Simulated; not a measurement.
Input file for the unnamed code:

Unnamed-code input:
```yaml
crystal:
  lattice:
    - [0.0, 5.7912006191, 5.7912006191]
    - [5.7912006191, 0.0, 5.7912006191]
    - [5.7912006191, 5.7912006191, 0.0]
  atoms:
    - { symbol: Mg, position: [0.7963866442, 0.2036133558, 0.7963866442] }
    - { symbol: Mg, position: [0.2036133558, 0.7963866442, 0.2036133558] }
    - { symbol: Mg, position: [0.7963866442, 0.2036133558, 0.2036133558] }
    - { symbol: Mg, position: [0.2036133558, 0.7963866442, 0.7963866442] }
    - { symbol: Mg, position: [0.7963866442, 0.7963866442, 0.2036133558] }
    - { symbol: Mg, position: [0.2036133558, 0.2036133558, 0.7963866442] }
    - { symbol: Si, position: [0.5, 0.5, 0.5] }
    - { symbol: Si, position: [0.5, 0.0, 0.5] }
    - { symbol: Si, position: [0.0, 0.5, 0.5] }
    - { symbol: Si, position: [0.0, 0.5, 0.0] }
    - { symbol: Si, position: [0.5, 0.0, 0.0] }
    - { symbol: Si, position: [0.5, 0.5, 0.0] }
    - { symbol: Si, position: [0.0, 0.0, 0.5] }
    - { symbol: Cu, position: [0.6201167011, 0.6201167011, 0.6201167011] }
    - { symbol: Cu, position: [0.3798832989, 0.3798832989, 0.3798832989] }
    - { symbol: Cu, position: [0.8603501032, 0.3798832989, 0.3798832989] }
    - { symbol: Cu, position: [0.1396498968, 0.6201167011, 0.6201167011] }
    - { symbol: Cu, position: [0.6201167011, 0.6201167011, 0.1396498968] }
    - { symbol: Cu, position: [0.3798832989, 0.3798832989, 0.8603501032] }
    - { symbol: Cu, position: [0.3798832989, 0.8603501032, 0.3798832989] }
    - { symbol: Cu, position: [0.6201167011, 0.1396498968, 0.6201167011] }
    - { symbol: Cu, position: [0.8319438884, 0.8319438884, 0.8319438884] }
    - { symbol: Cu, position: [0.1680561116, 0.1680561116, 0.1680561116] }
    - { symbol: Cu, position: [0.4958316651, 0.1680561116, 0.1680561116] }
    - { symbol: Cu, position: [0.5041683349, 0.8319438884, 0.8319438884] }
    - { symbol: Cu, position: [0.8319438884, 0.8319438884, 0.5041683349] }
    - { symbol: Cu, position: [0.1680561116, 0.1680561116, 0.4958316651] }
    - { symbol: Cu, position: [0.1680561116, 0.4958316651, 0.1680561116] }
    - { symbol: Cu, position: [0.8319438884, 0.5041683349, 0.8319438884] }
kpoints:
  mp_grid: { grid: [6, 6, 6] }
hamiltonian:
  xc: r2scan
  pseudopotentials: { kind: paw }
scf:
  occupations: { method: gaussian, width: 0.05 }
relax:
  f_tol: 0.01
  max_steps: 60
  cell: { stress_tol: 0.015 }
output: { eigenvalues: true }
```

Output (shortened):

```
Relaxation: its limit of steps is 60 (relax.max_steps)
Pseudopotentials: kind: paw
Pseudopotential: Mg, paw, valence charge 10
Pseudopotential: Si, paw, valence charge 4
Pseudopotential: Cu, paw, valence charge 19
Functional definition: r2SCAN
Crystal: 29 atoms, lattice volume = 388.451 Å³
Basis set: ecut = 500 eV, 9841 PW (Γ), exchange–correlation on 240×240×240 points (64 copies of the dense FFT grid, shifted against one another)
Bands: 236, of which v1, the nominal top of the filled ones, is band 196 counted from 1 (195 counted from 0)
Symmetry: 48 space group operations
Space group: Fm-3m (ITA 225), of the structure as read, at distance tolerance 7.3e-5 Å
k-points: 16 of 216
PAW frozen core: Mg, regenerated for the run's functional
PAW frozen core: Si, regenerated for the run's functional
PAW frozen core: Cu, regenerated for the run's functional
Initial wavefunctions: pseudopotential atomic-orbital guess
Eigensolver: davidson
Functional: x = r2scan, c = r2scan; τ floored in thin density (d = 2e-4 eV/Å³)
all-band conjugate gradients solve this SCF's bands
SCF 1 converged in 11 iterations: F = -122137.146660 eV  dr2 = 7.57e-8
relax step   1: F+E_penalty+E_count = -122137.14666045 eV  Δ(F+E_penalty+E_count) = +0.000e0 eV  max|allowed force component| = 2.041e-2 eV/Å  Δτ_max = 0.0000 Å  P = +0.083 GPa  Ω = 388.451 Å³  (11 SCF iters, dr2 threshold 1.00e-7 eV, accepted)
density extrapolation: transplant  |δρ|_rms = 5.992e-2 e/Å³  SAD shift = 2.112e-2 e/Å³
Crystal: 29 atoms, lattice volume = 388.689 Å³
Initial density: handed on by an earlier stage of this run
Initial wavefunctions: those handed on with the density
SCF 2 converged in 9 iterations: F = -122137.147014 eV  dr2 = 6.34e-9
relax step   2: F+E_penalty+E_count = -122137.14701393 eV  Δ(F+E_penalty+E_count) = -3.535e-4 eV  max|allowed force component| = 1.489e-3 eV/Å  Δτ_max = 0.0063 Å  P = +0.027 GPa  Ω = 388.689 Å³  energy of the carried Pulay correction = -8.854e-5 eV  (9 SCF …
density extrapolation: transplant  |δρ|_rms = 5.988e-2 e/Å³  SAD shift = 1.252e-3 e/Å³
Crystal: 29 atoms, lattice volume = 388.745 Å³
SCF 3 converged in 8 iterations: F = -122137.147002 eV  dr2 = 1.33e-9
relax step   3: F+E_penalty+E_count = -122137.14700244 eV  Δ(F+E_penalty+E_count) = +1.149e-5 eV  max|allowed force component| = 8.388e-4 eV/Å  Δτ_max = 0.0002 Å  P = +0.008 GPa  Ω = 388.745 Å³  energy of the carried Pulay correction = -1.090e-4 eV  (8 SCF …
Crystal: 29 atoms, lattice volume = 388.745 Å³
Initial wavefunctions: pseudopotential atomic-orbital guess (no wavefunctions were taken with the density)
SCF 4 converged in 9 iterations: F = -122137.147139 eV  dr2 = 3.85e-12
relax step   4: F+E_penalty+E_count = -122137.14713926 eV  Δ(F+E_penalty+E_count) = -1.368e-4 eV  max|allowed force component| = 8.490e-4 eV/Å  Δτ_max = 0.0000 Å  P = +0.008 GPa  Ω = 388.745 Å³  stress off target by 8.07e-3 GPa  SCF on the basis re-selected …
SCF converged after 9 iterations
Free energy (F): -122137.147139 eV
Harris-Foulkes:  -122137.147139 eV  (|F-HF|=1.46e-11)
Internal energy: -122137.140938 eV  (E = F + TS)
E sigma→0 (E₀):  -122137.144038 eV
Entropy (-TS):   -0.006202 eV (-0.214 meV/atom)
Fermi energy:    13.396660 eV
--- Per-component energies (eV) ---
  E_band       = -9020.087831
  E_kinetic    = 5550.403532
  E_local      = -91219.368545  (includes V_loc(G=0)·N_el)
  E_nonlocal   = 7039.155984
  E_hartree    = 40066.968054
  E_xc         = -1881.515659
  E_vxc        = -2612.061918  (∫ρ·V_xc dr)
  E_paw        = -32239.020942  (= ΣΔE_a)
  E_vpaw       = -8090.330723  (= ΣTr[D̂ρ^β])
  E_aug_tail   = 0.002383  (compensation charges beyond the density's cutoff)
  E_vtau       = 178.175300  (kinetic-family band-sum trace: ∫τ·v_τ [+ j·A + Jᵃ·Aᵃ] dr)
  E_ewald      = -49448.255737
  E_core_change = -5.510008  (= ΣΔE_core)
  E_smearing   = -0.006202  (= −TS)
  E_closure    =  0.000000  (closes the sum)
  Σ components = -122137.147139   (vs F -122137.147139, Δ=0.00e0)
--- Forces (eV/Å), atoms counted from 1 ---
  atom   1  Mg     0.00000000     0.00028103     0.00000000
  atom   2  Mg     0.00000000    -0.00028103     0.00000000
  atom   3  Mg    -0.00028103     0.00000000     0.00000000
  atom   4  Mg     0.00028103     0.00000000     0.00000000
  atom   5  Mg     0.00000000     0.00000000     0.00028103
  atom   6  Mg     0.00000000     0.00000000    -0.00028103
  atom   7  Si     0.00000000     0.00000000     0.00000000
  atom   8  Si     0.00000000     0.00000000     0.00000000
  atom   9  Si     0.00000000     0.00000000     0.00000000
  atom  10  Si     0.00000000     0.00000000     0.00000000
  atom  11  Si     0.00000000     0.00000000     0.00000000
  atom  12  Si     0.00000000     0.00000000     0.00000000
  atom  13  Si     0.00000000     0.00000000     0.00000000
  atom  14  Cu    -0.00009006    -0.00009006    -0.00009006
  atom  15  Cu     0.00009006     0.00009006     0.00009006
  atom  16  Cu     0.00009006    -0.00009006    -0.00009006
  atom  17  Cu    -0.00009006     0.00009006     0.00009006
  atom  18  Cu     0.00009006     0.00009006    -0.00009006
  atom  19  Cu    -0.00009006    -0.00009006     0.00009006
  atom  20  Cu    -0.00009006     0.00009006    -0.00009006
  atom  21  Cu     0.00009006    -0.00009006     0.00009006
  atom  22  Cu     0.00084904     0.00084904     0.00084904
  atom  23  Cu    -0.00084904    -0.00084904    -0.00084904
  atom  24  Cu    -0.00084904     0.00084904     0.00084904
  atom  25  Cu     0.00084904    -0.00084904    -0.00084904
  atom  26  Cu    -0.00084904    -0.00084904     0.00084904
  atom  27  Cu     0.00084904     0.00084904    -0.00084904
  atom  28  Cu     0.00084904    -0.00084904     0.00084904
  atom  29  Cu    -0.00084904     0.00084904    -0.00084904
  max |Σ_I F_I| component: 3.55e-17 eV/Å
--- Stress (GPa, compression-positive) ---
        0.008074       0.000000       0.000000
        0.000000       0.008074       0.000000
        0.000000       0.000000       0.008074
  P = ⅓ Tr σ = 0.0081 GPa (0.081 kbar)
  The stress holds the Pulay correction. Without it, at fixed plane waves, as pw.x and ABINIT print it: P = -0.0513 GPa
  The stress includes an estimate of the error left by incomplete SCF convergence (largest component 0.0000 GPa).
--- Band table (eV; the first three rows and the last of 16) ---
  k-point 0: bands = ["-104.0936", "-104.0935", "-104.0913", "-104.0913", "-104.0913", "-104.0913", "-104.0913", "-104.0913", "-103.9263", "-103.9257", "-103.9257", "-103.9257", "-103.9250", "-103.9250", "-103.9250", "-103.9243", "-65.6893", "-65.6888", …
  k-point 1: bands = ["-104.0936", "-104.0935", "-104.0913", "-104.0913", "-104.0913", "-104.0913", "-104.0913", "-104.0913", "-103.9263", "-103.9257", "-103.9257", "-103.9257", "-103.9250", "-103.9250", "-103.9250", "-103.9243", "-65.6893", "-65.6888", …
  k-point 2: bands = ["-104.0935", "-104.0935", "-104.0913", "-104.0913", "-104.0913", "-104.0913", "-104.0913", "-104.0913", "-103.9263", "-103.9257", "-103.9257", "-103.9257", "-103.9250", "-103.9250", "-103.9250", "-103.9243", "-65.6893", "-65.6888", …
  k-point 15: bands = ["-104.0935", "-104.0935", "-104.0913", "-104.0913", "-104.0913", "-104.0913", "-104.0913", "-104.0913", "-103.9263", "-103.9257", "-103.9257", "-103.9256", "-103.9250", "-103.9250", "-103.9250", "-103.9244", "-65.6893", "-65.6888", …
  band table: 236 of 236 bands, residual norms ≤ 1.0e-3 eV
--- Relaxed structure (3 steps of the walk, 3 accepted, 1 SCFs on fresh bases) ---
  F+E_penalty+E_count = -122137.14713926 eV   max|allowed force component| = 8.490e-4 eV/Å   (the final SCF, on the basis selected at the relaxed cell)
to start a new deck from the relaxed geometry:
  cell:  # Å, volume = 388.7446 Å³
    - [0.0, 5.792661058419704, 5.792661058419704]
    - [5.792661058419704, 0.0, 5.792661058419704]
    - [5.792661058419704, 5.792661058419704, 0.0]
  atoms:
    - { symbol: Mg, position: [0.7958641023134508, 0.20413589768654916, 0.795864102313451] }
    - { symbol: Mg, position: [0.20413589768654938, 0.7958641023134506, 0.20413589768654938] }
    - { symbol: Mg, position: [0.7958641023134506, 0.20413589768654938, 0.20413589768654938] }
    - { symbol: Mg, position: [0.20413589768654916, 0.7958641023134508, 0.795864102313451] }
    - { symbol: Mg, position: [0.7958641023134508, 0.7958641023134508, 0.20413589768654916] }
    - { symbol: Mg, position: [0.20413589768654936, 0.20413589768654936, 0.7958641023134506] }
    - { symbol: Si, position: [0.5, 0.5, 0.5] }
    - { symbol: Si, position: [0.5, 0.0, 0.5] }
    - { symbol: Si, position: [0.0, 0.5, 0.5] }
    - { symbol: Si, position: [0.0, 0.5, 0.0] }
    - { symbol: Si, position: [0.5, 0.0, 0.0] }
    - { symbol: Si, position: [0.5, 0.5, 0.0] }
    - { symbol: Si, position: [0.0, 0.0, 0.5] }
    - { symbol: Cu, position: [0.6201121253398311, 0.6201121253398311, 0.6201121253398311] }
    - { symbol: Cu, position: [0.37988787466016916, 0.37988787466016916, 0.37988787466016916] }
    - { symbol: Cu, position: [0.860336376019493, 0.37988787466016916, 0.37988787466016916] }
    - { symbol: Cu, position: [0.13966362398050725, 0.6201121253398311, 0.6201121253398311] }
    - { symbol: Cu, position: [0.6201121253398311, 0.6201121253398311, 0.13966362398050725] }
    - { symbol: Cu, position: [0.37988787466016916, 0.37988787466016916, 0.860336376019493] }
    - { symbol: Cu, position: [0.37988787466016916, 0.860336376019493, 0.37988787466016916] }
    - { symbol: Cu, position: [0.6201121253398311, 0.13966362398050725, 0.6201121253398311] }
    - { symbol: Cu, position: [0.831944805566204, 0.831944805566204, 0.831944805566204] }
    - { symbol: Cu, position: [0.1680551944337961, 0.1680551944337961, 0.1680551944337961] }
    - { symbol: Cu, position: [0.4958344166986117, 0.1680551944337961, 0.16805519443379607] }
    - { symbol: Cu, position: [0.5041655833013883, 0.831944805566204, 0.8319448055662039] }
    - { symbol: Cu, position: [0.831944805566204, 0.831944805566204, 0.5041655833013883] }
    - { symbol: Cu, position: [0.1680551944337961, 0.1680551944337961, 0.4958344166986117] }
    - { symbol: Cu, position: [0.1680551944337961, 0.4958344166986117, 0.16805519443379607] }
    - { symbol: Cu, position: [0.831944805566204, 0.5041655833013883, 0.8319448055662039] }
```

Cost: about 11 core-minutes (a rough figure) on shared cores.

The first step of the workflow began from a Materials Project structure, measured or hypothetical; the Crystallography Open Database files this formula in space group No. 225, but the cells were not matched. Its standing as an ambient phase is unchecked. The r²SCAN relaxation kept the symmetry of its start; its stability against distortions is not shown here. The run is not spin-polarised.

Potentials: the later of the program's two PAW sets.

The unnamed code is a plane-wave DFT program.
